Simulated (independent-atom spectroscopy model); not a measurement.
Calculated thin-foil intensities (RBEB ionisation, xraylib yields and rates) for an ideal detector. Only a fixed set of main lines is modelled (Kα, Kβ; from Sc Lℓ, Lη, Lα, Lβ1-4,6,15, Lγ1-3; from Gd Mα and Mβ, which are rough), and Siegbahn partners within 80 eV are merged at their weighted mean. Lines under 0.5 % are left out. Conditions: 120 keV beam, spectrum up to 10 keV.

Task: Every element of the compound shows at least one peak. Which elements are present, and in what ratio?

| energy (keV) | relative intensity |
| --- | --- |
| 1.185 | 9.7 |
| 1.217 | 3.9 |
| 1.482 | 1.5 |
| 1.542 | 0.56 |
| 1.694 | 37.0 |
| 1.752 | 15.8 |
| 1.823 | 2.2 |
| 2.622 | 100.0 |
| 2.634 | 0.66 |
| 2.816 | 8.1 |
| 2.984 | 17.6 |
| 3.151 | 6.7 |
| 3.223 | 1.6 |
| 3.348 | 1.6 |
| 3.520 | 0.63 |
| 5.362 | 0.64 |
| 6.054 | 15.6 |
| 6.687 | 1.3 |
| 6.713 | 6.9 |
| 6.832 | 1.9 |
| 7.102 | 2.6 |
| 7.790 | 1.2 |
| 8.098 | 0.79 |

In this model the signal per atom, relative to the largest, is 0.844 for the peak at 6.054, 1.00 for the peak at 1.694, 0.902 for the peak at 2.622, 0.954 for the peak at 2.984.

Result: Rb₂GdAgCl₆. Assignments: 1.185 Gd Mα1,2, 1.217 Gd Mβ, 1.482 Rb Lℓ, 1.542 Rb Lη, 1.694 Rb Lα1,2, 1.752 Rb Lβ1, 1.823 Rb Lβ3,4, 2.622 Cl Kα1,2, 2.634 Ag Lℓ, 2.816 Cl Kβ1,3, 2.984 Ag Lα1,2, 3.151 Ag Lβ1, 3.223 Ag Lβ3,4, 3.348 Ag Lβ2,15, 3.520 Ag Lγ1, 5.362 Gd Lℓ, 6.054 Gd Lα1,2, 6.687 Gd Lβ4, 6.713 Gd Lβ1, 6.832 Gd Lβ3, 7.102 Gd Lβ2,15, 7.790 Gd Lγ1, 8.098 Gd Lγ2,3. Intensity over signal per atom gives Gd 15.6/0.844 ≈ 18, Rb 37.0/1.00 ≈ 37, Cl 100.0/0.902 ≈ 110, Ag 17.6/0.954 ≈ 18, in the ratio 1 : 2 : 6 : 1.
